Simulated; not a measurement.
K2LiRhF6 in space group Fm-3m (No. 225; K on 8c, Li on 4b, Rh on 4a, F on 24e) at seven volumes, r²SCAN (plane waves, PAW), the cubic cell held fixed at each volume and the atoms relaxed. One row is withheld.

```
V (Å³/atom)  P (GPa)  gap on the k-mesh (eV)
-----------  -------  ----------------------
11.735          6.89                    2.69
12.122             ?                       ?
12.509          1.87                    2.60
12.896          0.01                    2.56
13.283         -1.52                    2.53
13.670         -2.75                    2.51
14.057         -3.80                    2.48
```

**Question.** Fit the shown pressures and predict the withheld one.

**Answer.** P = (3/2)B₀(x^(7/2) − x^(5/2))[1 + (3/4)(B′ − 4)(x − 1)] with x = (V₀/V)^(2/3). Least squares on the six rows gives V₀ = 12.899 Å³/atom, B₀ = 56.0 GPa, B′ = 5.57. At V = 12.122, x = 1.0423 and P = 4.14 GPa. The run itself gave 4.15 GPa.

**Question.** Do the same for the gap.

**Answer.** A parabola in y = ln(V/V₀) gives E_g = 2.56 + (-1.1)y + (2)y² eV; at y = -0.0621 that is 2.64 eV. The run gave 2.64 eV.

The first step of the workflow began from a Materials Project structure, measured or hypothetical; the Crystallography Open Database copy checked does not list it. Whether it is the stable phase at ambient conditions was not checked. Symmetry was held in the r²SCAN relaxation; its stability against distortions is not shown here. No spin polarisation was allowed. Scalar-relativistic: spin–orbit coupling is off unless named, which matters more the heavier the elements.

Potentials: the later of the program's two PAW sets.
